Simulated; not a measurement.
MgO (rock salt, Fm-3m) at seven volumes, plane-wave PAW r²SCAN, scaled uniformly. One row is withheld.

```json
[
 {"V (Å³/atom)": "8.454", "P (GPa)": "19.06", "gap on the k-mesh (eV)": "6.70"},
 {"V (Å³/atom)": "8.733", "P (GPa)": "11.71", "gap on the k-mesh (eV)": "6.34"},
 {"V (Å³/atom)": "9.012", "P (GPa)": "5.41", "gap on the k-mesh (eV)": "6.00"},
 {"V (Å³/atom)": "9.290", "P (GPa)": "0.00", "gap on the k-mesh (eV)": "5.68"},
 {"V (Å³/atom)": "9.569", "P (GPa)": "-4.64", "gap on the k-mesh (eV)": "5.39"},
 {"V (Å³/atom)": "9.848", "P (GPa)": "?", "gap on the k-mesh (eV)": "?"},
 {"V (Å³/atom)": "10.127", "P (GPa)": "-12.05", "gap on the k-mesh (eV)": "4.85"}
]
```

Fit the shown pressures and predict the withheld one.

P = (3/2)B₀(x^(7/2) − x^(5/2))[1 + (3/4)(B′ − 4)(x − 1)] with x = (V₀/V)^(2/3). Least squares on the six rows gives V₀ = 9.291 Å³/atom, B₀ = 167 GPa, B′ = 4.08. At V = 9.848, x = 0.9619 and P = -8.64 GPa. The run itself gave -8.63 GPa.

Do the same for the gap.

A parabola in y = ln(V/V₀) gives E_g = 5.68 + (-10.2)y + (6)y² eV; at y = 0.0582 that is 5.11 eV. The run gave 5.11 eV.

The r²SCAN relaxation started from a cinnabar-type cell and ended in rock salt. The volume moved by -16 % from the start of the relaxation.

Potentials: the later of the program's two PAW sets.
